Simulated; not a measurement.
Data:

HfN:
```cif
data_HfN
_chemical_formula_sum 'Hf1 N1'
_space_group_name_H-M_alt 'Pm-3m'
_space_group_IT_number 221
_space_group_name_Hall '-P 4 2 3'
_cell_length_a 2.79096
_cell_length_b 2.79096
_cell_length_c 2.79096
_cell_angle_alpha 90.000
_cell_angle_beta 90.000
_cell_angle_gamma 90.000
loop_
_atom_site_label
_atom_site_type_symbol
_atom_site_symmetry_multiplicity
_atom_site_Wyckoff_symbol
_atom_site_fract_x
_atom_site_fract_y
_atom_site_fract_z
_atom_site_occupancy
Hf1 Hf 1 a 0.00000 0.00000 0.00000 1
N1 N 1 b 0.50000 0.50000 0.50000 1
```

This is the PBEsol-relaxed structure.

All from PBEsol (plane waves, PAW), unless another level is named. Predict the electronic character.

metallic (no gap).

Predict the formation energy from the elements (no fitted shifts).

-0.89 eV/atom.

What about the density of states at the Fermi level?

0.52 states/eV per atom (mean over ±0.08 eV).

A made-up cell: these elements were put on the sites of a structure type; neither database checked (COD, Materials Project) lists it. It is not the phase usual at ambient conditions (space group No. 225). Symmetry was held in the PBEsol relaxation; of distortions, only those at the zone centre were tested. The run is not spin-polarised. With an odd number of electrons in the cell and no spin polarisation, the count alone makes it a metal. The references are the lowest solids computed at this level, not always the standard phases (solids in place of the gases). Spin–orbit coupling is left out wherever it is not named.

Potentials: the later of the program's two PAW sets.
